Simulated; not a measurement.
CaZrN2 in space group R-3m (No. 166; Ca on 3a, Zr on 3b, N on 6c) at seven volumes, the unnamed program at the PBEsol level (PAW), shape and atoms relaxed at each. One row is withheld.

```csv
V (Å³/atom),P (GPa),gap on the k-mesh (eV)
11.819,20.19,0.18
12.209,12.36,0.25
12.598,?,?
12.988,0.00,0.37
13.378,-4.86,0.41
13.767,-9.00,0.46
14.157,-12.53,0.49
```

Task: Fit the shown pressures and predict the withheld one.

Result: P = (3/2)B₀(x^(7/2) − x^(5/2))[1 + (3/4)(B′ − 4)(x − 1)] with x = (V₀/V)^(2/3). Least squares on the six rows gives V₀ = 12.988 Å³/atom, B₀ = 175 GPa, B′ = 4.28. At V = 12.598, x = 1.0205 and P = 5.70 GPa. The run itself gave 5.69 GPa.

Task: Do the same for the gap.

Result: A parabola in y = ln(V/V₀) gives E_g = 0.37 + (1.7)y + (-3)y² eV; at y = -0.0305 that is 0.31 eV. The run gave 0.31 eV.

The workflow started from a Materials Project entry (that database holds measured and hypothetical structures alike); the Crystallography Open Database copy checked does not list it. Whether it is the stable phase at ambient conditions was not checked. Symmetry was held in the PBEsol relaxation; of distortions, only those at the zone centre were tested. No spin polarisation was allowed. Scalar-relativistic: spin–orbit coupling is off unless named, which matters more the heavier the elements.

Potentials: the later of the program's two PAW sets.
